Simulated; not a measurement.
An input:

Input:
```yaml
crystal:
  lattice:
    - [-1.2935097261, 1.6104664986, 3.6112602206]
    - [1.2935097261, -1.6104664986, 3.6112602206]
    - [1.2935097261, 1.6104664986, -3.6112602206]
  atoms:
    - { symbol: Br, position: [0.0, 0.0, 0.0] }
kpoints:
  mp_grid: { grid: [20, 20, 20] }
basis: { xc_grid: 2 }
hamiltonian:
  xc: pbesol
  pseudopotentials: { kind: paw }
scf:
  occupations: { method: gaussian, width: 0.05 }
relax:
  f_tol: 0.01
  max_steps: 60
  cell: { stress_tol: 0.008 }
output: { eigenvalues: true }
```

How many symmetry operations and irreducible k-points will the run report?

8 operations, 1166 of 8000 k-points.

With a cutoff of 420 eV, how many plane waves at Γ?

577.

It took around 110 core-seconds (rough) on shared server cores.

Space group Immm. The workflow started from a Materials Project entry (that database holds measured and hypothetical structures alike); the Crystallography Open Database copy checked does not list it. It is not the usual solid phase (space group No. 64). The PBEsol relaxation kept the symmetry of its start; whether a distortion lowers the energy is not shown. The substance is a gas or liquid at ambient conditions.

Potentials: the later of the program's two PAW sets.

The program is a plane-wave DFT code.
